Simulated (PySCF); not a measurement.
A molecule has these computed properties:

```
Quantity                                                                                              Result
------------------------------------------------------------------------------------------------  ----------
highest occupied level (HF/def2-TZVPD, PySCF; gas phase, geometry B3LYP-D3(BJ)/def2-TZVP)          -10.47 eV
mean static polarisability (ωB97X/def2-TZVPD, PySCF; gas phase, geometry B3LYP-D3(BJ)/def2-TZVP)  40.4 bohr³
highest occupied level (PBE/def2-TZVPD, PySCF; gas phase, geometry B3LYP-D3(BJ)/def2-TZVP)          -5.38 eV
dipole moment (ωB97X/def2-TZVPD, PySCF; gas phase, geometry B3LYP-D3(BJ)/def2-TZVP)                   8.39 D
mean static polarisability (PBE/def2-TZVPD, PySCF; gas phase, geometry B3LYP-D3(BJ)/def2-TZVP)    44.0 bohr³
highest occupied level (ωB97X/def2-TZVPD, PySCF; gas phase, geometry B3LYP-D3(BJ)/def2-TZVP)        -9.16 eV
orbital gap (HF/def2-TZVPD, PySCF; gas phase, geometry B3LYP-D3(BJ)/def2-TZVP)                       9.23 eV
dipole moment (PBE/def2-TZVPD, PySCF; gas phase, geometry B3LYP-D3(BJ)/def2-TZVP)                     7.36 D
orbital gap (PBE/def2-TZVPD, PySCF; gas phase, geometry B3LYP-D3(BJ)/def2-TZVP)                      1.75 eV
```

Question: Identify it.
A. Cl3Zr (SMILES [Cl][Zr]([Cl])[Cl], multiplicity 2)
B. O2Zr (SMILES [O]=[Zr]=[O])
C. H3O3Zr+ (SMILES [OH][Zr+]([OH])[OH])
D. HCl2HfO+ (SMILES [OH][Hf+]([Cl])[Cl])

Answer: B, O2Zr (SMILES [O]=[Zr]=[O]). The others differ: H3O3Zr+ (SMILES [OH][Zr+]([OH])[OH]) has highest occupied level -12.72 eV (PBE/def2-TZVPD, PySCF; gas phase, geometry B3LYP-D3(BJ)/def2-SVP) and orbital gap 4.09 eV (PBE/def2-TZVPD, PySCF; gas phase, geometry B3LYP-D3(BJ)/def2-SVP); HCl2HfO+ (SMILES [OH][Hf+]([Cl])[Cl]) has highest occupied level -12.87 eV (PBE/def2-TZVPD, PySCF; gas phase, geometry PBE-D3(BJ)/def2-SVP) and orbital gap 3.59 eV (PBE/def2-TZVPD, PySCF; gas phase, geometry PBE-D3(BJ)/def2-SVP); Cl3Zr (SMILES [Cl][Zr]([Cl])[Cl], multiplicity 2) has dipole moment 0.00 D (PBE/def2-TZVPD, PySCF; gas phase, geometry r2SCAN-D4/def2-SVP) and mean static polarisability 93.8 bohr³ (PBE/def2-TZVPD, PySCF; gas phase, geometry r2SCAN-D4/def2-SVP).
